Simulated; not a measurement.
Property card for Nd

Nd:
```yaml
crystal:
  lattice:
    - [3.54453, 0.00000, 0.00000]
    - [-1.77226, 3.06965, 0.00000]
    - [0.00000, 0.00000, 11.29166]
  atoms:
    - { symbol: Nd, position: [0.00000, 0.00000, 0.00000], spin: 4.1 }
    - { symbol: Nd, position: [0.00000, 0.00000, 0.50000], spin: 4.1 }
    - { symbol: Nd, position: [0.33333, 0.66667, 0.25000], spin: 3.9 }
    - { symbol: Nd, position: [0.66667, 0.33333, 0.75000], spin: 3.9 }
```

Space group P6_3/mmc (No. 194), dhcp (α-La type); conventional cell a = b = 3.5445 Å, c = 11.2917 Å, α = β = 90.00°, γ = 120.00°.

Method: plane-wave PAW PBE+D3(BJ). Geometry: relaxed at this level of theory. Other levels are named where they apply.

**Cell and energy**

| Item | Result |
|---|---|
| Volume per atom | 30.71 Å³ |
| Density | 7.80 g/cm³ |

**Electronic structure**

| Quantity | Value |
|---|---|
| Electronic character | metallic (no gap) |
| Density of states at the Fermi level | 2.9 states/eV per atom (mean over ±0.08 eV) |

**Magnetism**

| Item | Value |
|---|---|
| Magnetic order | ferromagnetic |
| Net moment | 4.01 μB per atom |

The PBE+D3(BJ) relaxation kept the symmetry of its start. The final state is ferromagnetic, the only order run, not a proven ground state. The 4f shell is in the valence, and the state reached may lie above the lowest one. No Hubbard U is applied. The pairwise dispersion correction was not fitted to metals. Axis ratios of metals converge slowly with the k-mesh, so a and c are less sure than the volume. Spin–orbit coupling is left out wherever it is not named.

Potentials: the later of the program's two PAW sets.
